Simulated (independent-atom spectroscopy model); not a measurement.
Simulated: angle-resolved photoelectron peak ratio of a uniform film on a substrate, with effective attenuation lengths from TPP-2M inelastic mean free paths (nominal band gaps) corrected for elastic scattering by the single-scattering albedo, Dirac-Hartree-Slater cross sections, magic-angle geometry in the dipole approximation. Angles are from the surface normal. Film Sc (2.86 g/cm³) on Si (2.33 g/cm³), photon energy 5414.7 eV, peaks Sc 1s (film) and Si 1s (substrate).

Attenuation lengths: 2.09 nm for the film peak in the film, 6.83 nm for the substrate peak in the film and 6.42 nm in the substrate.

Q: The model is R = R∞·[1 − exp(−d/(L_f cos θ))]/exp(−d/(L_s cos θ)), with L_f and L_s the lengths of the film and substrate peaks in the film, and R∞ = 1.020 the ratio of the two bulk signals. How thick is the film?

```
emission angle (°)  film/substrate ratio
                 0                  9.17
                10                  9.49
                20                  10.6
                30                  12.9
                40                  18.0
                45                  22.8
                50                  31.1
                55                  47.0
```

A: d = 15 nm. At normal emission 1 − exp(−d/L_f) = 0.999 and exp(−d/L_s) = 0.111, which gives R ≈ 9.17.
